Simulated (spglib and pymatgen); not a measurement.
## FeS2: a form to analyse

Space group Pnnm (No. 58); a = 4.4256 Å, b = 5.3965 Å, c = 3.3777 Å, α = β = γ = 90.00°

```json
[
 {"atom": "Fe", "site": "2a", "symmetry": "..2/m", "x": "0.0000", "y": "0.0000", "z": "0.0000"},
 {"atom": "S", "site": "4g", "symmetry": "..m", "x": "0.2004", "y": "0.3782", "z": "0.0000"}
]
```

Task: Which reflections appear in the electron diffraction pattern down [111]?

Result: one of each Friedel pair, out to 0.99 1/Å (kinematic intensities, thin crystal, no double diffraction; above 0.5 % of the strongest):

```tsv
hkl	g (1/Å)	d (Å)	I (%)
1 -1 0	0.292	3.422	26
0 1 -1	0.349	2.863	1.7
1 0 -1	0.372	2.685	100
1 -2 1	0.525	1.903	25
2 -1 -1	0.571	1.751	74
2 -2 0	0.584	1.711	18
1 1 -2	0.660	1.514	7.1
0 2 -2	0.699	1.432	15
2 -3 1	0.775	1.290	0.8
3 -2 -1	0.827	1.209	8.7
1 -3 2	0.843	1.186	15
3 -3 0	0.877	1.141	0.8
3 -1 -2	0.919	1.088	22
1 2 -3	0.989	1.012	6.3
```

Coordinates from mp-1522 of the Materials Project (computed, not measured). By spglib and pymatgen, symprec 0.01 Å.
